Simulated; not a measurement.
Relaxed hypothetical Hf (diamond):

```yaml
crystal:
  lattice:
    - [0.00000, 6.54458, 6.54458]
    - [3.27229, 0.00000, 3.27229]
    - [3.27229, 3.27229, 0.00000]
  atoms:
    - { symbol: Hf, position: [0.12500, 0.25000, 0.25000] }
    - { symbol: Hf, position: [0.62500, 0.25000, 0.25000] }
    - { symbol: Hf, position: [0.00000, 0.00000, 0.00000] }
    - { symbol: Hf, position: [0.50000, 0.00000, 0.00000] }
```

A phonon eigenvector at L = (0.5, 0.0, 0.0) is frozen into this cell: atom i moves by Q times the vector below, so Q is the largest atomic displacement, in Å. The cell is held. (q is in reciprocal vectors of the primitive cell; the cell shown is doubled to hold the pattern.)

```csv
atom,x,y,z
Hf1,-0.577,0.577,0.577
Hf2,0.577,-0.577,-0.577
Hf3,0.577,-0.577,-0.577
Hf4,-0.577,0.577,0.577
```

Calculation: PBE (plane waves to 420 eV, PAW, scalar-relativistic). k mesh 6×12×12 (Γ-centred), Fermi-Dirac smearing 0.05 eV. The energy includes the smearing's −TS. Compression counts positive. With partly filled bands, energies and forces of such displacements shift with the k mesh and the smearing. Hf is run without spin polarisation. Hf was placed on the diamond prototype; in this space group it isn't among the measured cells at hand, so it is a hypothetical phase, unless it forms under other conditions; the measured ambient cells at hand have space group No. 194. Hf was relaxed with its symmetry unable to fall. Spin-orbit coupling is left out, though Hf is heavy. ΔE is measured from the undisplaced structure.

```
Q (Å)   ΔE (meV/cell)  −dE/dQ from forces (eV/Å)  P (GPa)
------  -------------  -------------------------  -------
-0.660          -2715                     -5.401     -5.3
-0.550          -2146                     -4.982     -4.7
-0.440          -1616                     -4.644     -4.0
-0.330          -1122                     -4.433     -3.1
-0.220           -626                     -4.486     -2.0
-0.110           -185                     -3.177     -0.7
0.000               0                      0.000      0.0
0.110            -185                      3.177     -0.7
0.220            -626                      4.486     -2.0
0.330           -1122                      4.433     -3.1
0.440           -1616                      4.644     -4.0
0.550           -2146                      4.982     -4.7
0.660           -2715                      5.401     -5.3
```

Read from the data:

The energy at Q = 0.660 Å is -2715 meV/cell. Space group of the distorted cell: R-3m (No. 166), lowered from Fd-3m. Symmetry of the curve: even: the same for both signs. Harmonic wavenumber from the curvature (finite differences): 110i cm⁻¹. Wavenumber by perturbation theory (DFPT in the primitive cell, on the equivalent 12×12×12 k mesh): 112i cm⁻¹.

(A displaced cell: forces are minus the slopes of the energy, force constants its curvatures, and phonons follow from these.)
